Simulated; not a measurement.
# LiMg$_{3}$: what symmetry allows forces and stress to be

```xyz
4
Lattice="3.2835 0.0000 0.0000 0.0000 5.2264 -0.0105 0.0000 -0.0112 5.6824" Properties=species:S:1:pos:R:3 pbc="T T T"
Li    1.6417   -0.0527    0.7922
Mg    0.0000   -0.2215    3.8307
Mg    0.0000    2.4910    2.0439
Mg    1.6417    2.9872    4.6875
```

These are results of DFT PBEsol, scalar-relativistic, plane waves, PAW, not measurements.

Cutoff 420 eV; k points 14×8×8 on the computed 4-atom cell (Γ-centred); Gaussian smearing, width 0.10 eV; no spin polarisation.

This distorted cell has space group Pm, with 2 operations.

Task: Without a calculation: in which directions can each atom feel a force?

Result: A force must be left unchanged by every operation that keeps its atom in place, so it lies in the space that those operations leave fixed. Atoms that the group maps onto each other feel forces of one size.
| atom | site symmetry | operations at the site | equivalent to atom | allowed force (Cartesian) |
| --- | --- | --- | --- | --- |
| Li1 | m | 2 | 1 | in the plane normal to (1.00, 0.00, 0.00) |
| Mg2 | m | 2 | 2 | in the plane normal to (1.00, 0.00, 0.00) |
| Mg3 | m | 2 | 3 | in the plane normal to (1.00, 0.00, 0.00) |
| Mg4 | m | 2 | 4 | in the plane normal to (1.00, 0.00, 0.00) |

That leaves 8 independent force components of 12, tied by 2 conditions that the forces sum to zero, so 6 remain. A relaxation in this cell that keeps the symmetry moves the atoms in these directions alone.

Task: And the stress tensor?

Result: It must be invariant under the point group, which leaves 4 independent components: xz, xy vanish.

Task: Do the computed values obey this?

Result: Yes. Forces (eV/Å):
```
Li1  0.000  0.200  0.359
Mg2  0.000  1.364 -0.494
Mg3  0.000 -0.039 -0.402
Mg4  0.000 -1.525  0.536
```

Stress (GPa, compression positive, xx yy zz yz xz xy): -1.37 0.33 -1.61 -0.20 0.00 0.00. The program imposes the same operations on density, forces and stress, so this confirms the analysis and is no independent test of the calculation.

Timing: the PBEsol single point behind this (4 atoms in its input) needed 12 s (wall time) on one thread (processor not recorded). The command was `dft run input.yaml --threads 1 --pin off --max-ram 1331MiB --backend cpu --events-out ev --progress --plain --runs-dir out`. The program was a development build.
